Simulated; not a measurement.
Co$_{3}$W (Cu3Au type, Pm-3m), r²SCAN in a plane-wave PAW code, all energies at zero smearing, with the estimated change up to a 700 eV cutoff added, with one set of potentials and settings (totals compare only within such a set). Cell of 4 atoms (3 Co, 1 W): -25791.389 eV.

| element | reference phase | E (eV/atom) |
|---|---|---|
| Co | Fm-3m, 1 atoms in the cell, spin-polarised | -5131.5584 |
| W | Im-3m, 1 atoms in the cell | -10397.2967 |

Formation energy per atom, worked out: (-25791.389 − 3×(-5131.5584) − 1×(-10397.2967))/4 = 0.146 eV/atom (14 kJ per mol of atoms), at 0 K, without zero-point energy or fitted corrections.

The workflow started from a Materials Project entry (that database holds measured and hypothetical structures alike); the Crystallography Open Database copy checked does not list it. COD files the formula under space group No. 194. Whether it is the stable phase at ambient conditions was not checked. Symmetry was held in the r²SCAN relaxation, as lowered by the spin order; its stability against distortions is not shown here. Spin order of the final state: ferrimagnetic, the only order run, not a proven ground state. Other orbital occupations within this spin state were not tried. The references are the lowest solids computed at this level, not always the standard phases. Spin–orbit coupling is left out wherever it is not named.

Potentials: the later of the program's two PAW sets.
